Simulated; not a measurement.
AlN:
Space group Fm-3m (No. 225); a = 4.071 Å, b = 4.071 Å, c = 4.071 Å, α = 90.00°, β = 90.00°, γ = 90.00°

| atom | site | symmetry | x | y | z |
|---|---|---|---|---|---|
| N | 4a | m-3m | 0.0000 | 0.0000 | 0.0000 |
| Al | 4b | m-3m | 0.5000 | 0.5000 | 0.5000 |
(The calculation used a cell of 2 atoms; values per cell refer to that cell.)

Relaxed with PBE.

Problem. Decompose the optical modes at the zone centre into irreducible representations, and say which are infrared and Raman allowed.

Solution. Point group m-3m: Γ_opt = T1u. Infrared: T1u. Raman: none.

Problem. Assign frequencies (DFPT, plane-wave PAW PBE; without the LO–TO term).

Solution. T1u 440 cm⁻¹.

This is a known high-pressure phase of the composition, computed here at zero pressure and temperature. The cell was relaxed with PBE under the symmetry of its start; phonons on a q-mesh show no instability.

Potentials: the later of the program's two PAW sets.
